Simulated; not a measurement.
BeO:
```cif
data_Be2O2
_chemical_formula_sum 'Be2 O2'
_space_group_name_H-M_alt 'P63mc'
_space_group_IT_number 186
_space_group_name_Hall 'P 6c -2c'
_cell_length_a 2.69278
_cell_length_b 2.69278
_cell_length_c 4.37264
_cell_angle_alpha 90.000
_cell_angle_beta 90.000
_cell_angle_gamma 120.000
loop_
_atom_site_label
_atom_site_type_symbol
_atom_site_symmetry_multiplicity
_atom_site_Wyckoff_symbol
_atom_site_fract_x
_atom_site_fract_y
_atom_site_fract_z
_atom_site_occupancy
Be1 Be 2 b 0.66667 0.33333 0.49990 1
O1 O 2 b 0.33333 0.66667 0.37760 1
```

Relaxed with PBEsol.

Task: Give the optical modes at the zone centre with their infrared activity from DFPT, PBEsol (plane waves, PAW).

Result: Transverse frequencies, without the LO–TO term; a row sums one degenerate level.

```csv
ω (cm⁻¹),degeneracy,IR ((D/Å)²/amu),activity,symmetry
324,2,0.00,IR-inactive,E2
691,1,27.35,IR,A1
694,2,0.00,IR-inactive,E2
705,1,0.00,IR-inactive,B1
731,2,51.08,IR,E1
871,1,0.00,IR-inactive,B1
```

Task: How high does the top mode go among those that the LO–TO term moves?

Result: 1083 cm⁻¹ for q along x, 1083 cm⁻¹ for q along y, 1071 cm⁻¹ for q along z.

Space group P6_3mc (wurtzite). The PBEsol relaxation kept the symmetry of its start; phonons on a q-mesh show no instability.

Potentials: the earlier of the program's two PAW sets. The files were generated under PBE; for other functionals the program regenerates the frozen cores, and for LDA and PBEsol the local potential too.
